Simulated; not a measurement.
MnCo (Pm-3m); volume scaled by 1.04, start moments a quarter as large.

```yaml
crystal:
  lattice:
    - [2.89115, 0.00000, 0.00000]
    - [0.00000, 2.89115, 0.00000]
    - [0.00000, 0.00000, 2.89115]
  atoms:
    - { symbol: Mn, position: [0.00000, 0.00000, 0.00000] }
    - { symbol: Co, position: [0.50000, 0.50000, 0.50000] }
```

The reference geometry is a structure from the Materials Project; nothing is relaxed.

Settings: PBE, 13×13×13 k mesh, Fermi–Dirac smearing of 0.1 eV. PAW means the program on its default frozen-core files. Site moments are integrated in spheres about the atoms. Start moments (μB): Mn1 1, Co2 0.5.

The self-consistent cycle went as follows.

```tsv
iteration	Harris–Foulkes energy less the last (meV)	density residual (eV)	M (μB)	∫|m| (μB)
1	-93.388	2.1e+00	3.6426	3.6579
2	737.790	2.3e-01	3.9256	3.9677
3	-91.797	6.1e-01	3.9719	4.0908
4	-251.073	2.7e+00	4.0843	4.2248
5	26.148	1.3e-01	4.0478	4.2012
6	8.732	4.8e-03	4.0548	4.2166
7	0.014	1.4e-03	4.0583	4.2343
8	-0.006	8.5e-05	4.0592	4.2338
9	0.001	1.2e-05	4.0596	4.2344
10	0.000	2.4e-06	4.0597	4.2346
11	0.000	4.0e-08	4.0598	4.2346
12	0.000	7.6e-08	4.0598	4.2346
```

Site moments (μB): Mn1 2.83, Co2 1.23. Cell moment 4.06 μB.

None of this fixes the real material's magnetic order: only patterns that fit the cell were computed, at zero temperature, with a functional that can overstate moments.

The run behind this (2 atoms in its input) took 8.7 s (wall time) on one thread of Arm Neoverse V1, with a peak memory of 0.38 GiB. The command was `dft run input.yaml --threads 1 --pin off --max-ram 3072MiB --backend cpu --events-out ev --progress --plain --runs-dir out`. The host was shared, so the time is rough. The program was a development build.
